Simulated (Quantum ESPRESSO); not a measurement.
How field gradients follow strain in Na2WO4 (Fd-3m)

```xyz
14
Lattice="0.0000 4.5374 4.5374 4.5374 0.0000 4.5374 4.5374 4.5374 0.0000" Properties=species:S:1:pos:R:3 pbc="T T T"
Na     5.6718     3.4031     3.4031
Na     3.4031     3.4031     5.6718
Na     3.4031     5.6718     3.4031
Na     5.6718     5.6718     5.6718
W      2.2687     2.2687     2.2687
W      0.0000     0.0000     0.0000
O      3.3043     5.7706     5.7706
O      5.5730     5.5730     8.0393
O      5.7706     3.3043     5.7706
O      8.0393     8.0393     8.0393
O      3.3043     3.3043     3.3043
O      5.5730     8.0393     5.5730
O      5.7706     5.7706     3.3043
O      8.0393     5.5730     5.5730
```
Geometry: a computed entry of the Materials Project; it was not checked against measured cells. It is Na2WO4 in Fd-3m; whether this form has been observed was not checked. Stability against distortions was not tested. The run has no spin polarisation.

Isotropic strain: all lattice vectors are scaled together, so the volume changes by about three times as much; fractional positions kept.

Method: field gradients by a PBE PAW density (pw.x of a modified build of Quantum ESPRESSO, JTH datasets) with the all-electron reconstruction of Petrilli and co-workers, 30 Ha, k-mesh 4×4×4 through Γ. Values are those of the named site's first atom. Cores are frozen. Against all-electron runs on small test molecules, this scheme's |Vzz| missed by −2 to +6 % on O. Na, W had no test against all-electron runs. Spin–orbit coupling is left out, a limit on W. The structure is static (0 K, no zero-point motion).

Unchanged cell: Vzz O (a.u.) = 0.209.

Q: How do these values move along the path (lattice scale factor: 0.98, 1.02)?

A: 
| lattice scale factor | Vzz O (a.u.) |
|---|---|
| 0.98 | 0.156 |
| 1 | 0.209 |
| 1.02 | 0.262 |
